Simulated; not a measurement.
Data:

HgF:
Space group I4/mmm (No. 139); a = b = 3.8942 Å, c = 10.8960 Å, α = β = γ = 90.00°

```csv
atom,site,symmetry,x,y,z
Hg,4e,4mm,0.0000,0.0000,0.1174
F,4e,4mm,0.0000,0.0000,0.3133
```
(The calculation used a cell of 4 atoms; values per cell refer to that cell.)

This is the PBE-relaxed structure.

Question: All from the unnamed program at the PBE level (PAW), unless another level is named. Give the band gap.

Answer: 2.10 eV (indirect).

Question: And the smallest direct gap on the standard path?

Answer: 2.67 eV.

Question: What about the conduction-band minimum?

Answer: at M.

Question: Next, the valence-band maximum?

Answer: on the G–M line, 14 % of the way from G.

The first step of the workflow began from a Materials Project structure, measured or hypothetical; the Crystallography Open Database files this formula in space group No. 139, but the cells were not matched. Whether it is the stable phase at ambient conditions was not checked. The PBE relaxation kept the symmetry of its start; its stability against distortions is not shown here. A crystal of weakly bound molecules computed without a dispersion correction: the cell and the soft elastic constants depend strongly on that. Spin–orbit coupling is left out wherever it is not named.

Potentials: the later of the program's two PAW sets.
